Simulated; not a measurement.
MgO (rock salt, Fm-3m) under volume change, plane-wave PAW PBE, scaled uniformly.

| V (Å³/atom) | E − E(relaxed) (meV/atom) | P (GPa) | gap on the k-mesh (eV) |
|---|---|---|---|
| 8.757 | 42.4 | 17.03 | 5.40 |
| 9.046 | 17.8 | 10.44 | 5.06 |
| 9.334 | 4.2 | 4.81 | 4.75 |
| 9.623 | 0.0 | -0.02 | 4.46 |
| 9.912 | 3.8 | -4.17 | 4.19 |
| 10.200 | 14.6 | -7.72 | 3.94 |
| 10.489 | 31.4 | -10.78 | 3.70 |

What does a third-order Birch–Murnaghan fit give for V₀, B₀ and B′?

V₀ = 9.62 Å³/atom, B₀ = 149 GPa, B′ = 4.1.

How does the gap respond to pressure near equilibrium?

dE_g/d ln V ≈ -9.3 eV, so dE_g/dP = −(dE_g/d ln V)/B₀ ≈ 63 meV/GPa (for the gap sampled on this mesh).

The PBE relaxation kept the symmetry of its start.

Potentials: the later of the program's two PAW sets.
